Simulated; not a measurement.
Here is the system:

GdPd:
```
CELL_PARAMETERS angstrom
      1.89161    -5.32311     0.00000
      1.89161     5.32311     0.00000
      0.00000     0.00000     4.53937
ATOMIC_POSITIONS crystal
  Gd 0.86235 0.13765 0.25000
  Gd 0.13765 0.86235 0.75000
  Pd 0.58534 0.41466 0.25000
  Pd 0.41466 0.58534 0.75000
```
The run is spin-polarised.

This is the r²SCAN-relaxed structure.

Q: All from plane-wave PAW r²SCAN, unless another level is named. Give the magnetic order.

A: ferromagnetic.

Space group Cmcm. The first step of the workflow began from a Materials Project structure, measured or hypothetical; the Crystallography Open Database files this formula in space group No. 63, but the cells were not matched. Whether it is the stable phase at ambient conditions was not checked. The r²SCAN relaxation kept the symmetry of its start; whether a distortion lowers the energy is not shown. Spin order of the final state: ferromagnetic, chosen from 2 collinear starts compared on coarse meshes (ties went to the first, and starts can fall back to one state), not a proven ground state. Caveat: open 4f shells can settle in a state that is not the lowest. Other orbital occupations within this spin state were not tried. No Hubbard U is applied. Scalar-relativistic: spin–orbit coupling is off unless named, which matters more the heavier the elements.

Potentials: the later of the program's two PAW sets.
